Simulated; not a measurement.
Kick test of a cell of Sn2GeTe3

The structure comes from a generated guess, relaxed at this level; another structure or a mixture of phases may lie lower.

Theory: DFT PBE, scalar-relativistic, plane waves, PAW. Settings: cutoff 420 eV, Γ-centred mesh 12×12×12 on the computed 6-atom cell, Gaussian smearing of 0.01 eV; no spin polarisation.

The cell below (6 atoms, space group I4/mmm (No. 139)) is relaxed within its symmetry.

```
CELL_PARAMETERS angstrom
-2.22497 2.22497 9.42108
2.22497 -2.22497 9.42108
2.22497 2.22497 -9.42108
ATOMIC_POSITIONS crystal
Sn 0.83405 0.83405 0.00000
Sn 0.16595 0.16595 0.00000
Ge 0.50000 0.50000 0.00000
Te 0.66012 0.66012 0.00000
Te 0.00000 0.00000 0.00000
Te 0.33988 0.33988 0.00000
```

For the test a repeat of it with 12 atoms (edges 4.45, 8.90, 9.93 Å) was strained at random (σ = 1.5 % a component), the atoms were moved at random (σ = 0.05 Å), and all was relaxed again on a coarse 6×4×6 mesh (in the run’s order of axes) with 0.20 eV smearing, with no symmetry imposed.

Spin–orbit coupling, which can matter for Te, is left out.

**Question.** Is the structure stable against such a distortion?

**Answer.** It doesn't return. The energy falls by 12 meV/atom on that mesh, the volume changes by 2.2 %, and the end has space group Imm2 (No. 44) at a loose tolerance. Relaxed again on a 12×12×12 mesh with 0.01 eV smearing, the new structure lies 11 meV/atom below the first (mesh in the axes of the run's cell; the cell below is made exact in the group named). Space group Imm2 (No. 44), orthorhombic, a = 4.410 Å, b = 18.863 Å, c = 4.582 Å. Sn is surrounded by 6 Te at 3.06–3.31 Å; Ge has 2 Te at 2.88 Å, 2 Te at 3.05 Å and 2 Te at 3.51 Å; Te on a site of symmetry m has 1 Ge at 3.05 Å, 2 Sn at 3.06 Å and 3 Sn at 3.25–3.31 Å; Te on a site of symmetry mm2 is surrounded by 2 Ge at 2.88 Å, 2 Sn at 3.17 Å and 2 Ge at 3.51 Å.

```
CELL_PARAMETERS angstrom
-2.20476 9.43148 2.29092
2.20476 -9.43148 2.29092
2.20476 9.43148 -2.29092
ATOMIC_POSITIONS crystal
Sn 0.68569 0.01850 0.66719
Sn 0.35132 0.01850 0.33281
Ge 0.05166 0.05166 0.00000
Te 0.81902 0.97993 0.83909
Te 0.45569 0.95569 0.50000
Te 0.14084 0.97993 0.16091
```

Wall times, where recorded: PBE single point (12 atoms), 22 s; PBE cell relaxation (3 runs, 6 to 12 atoms), 42 s to 6.5 min each. They ran on 4 threads of Intel Xeon Platinum 8488C (Sapphire Rapids). Launch command: `dft run input.yaml --threads 4 --pin off --max-ram 8192MiB --backend cpu --events-out ev --progress --plain --runs-dir out`. The times give a sense of scale, and aren't a controlled comparison. The hosts were shared with other jobs. The program was a development build.
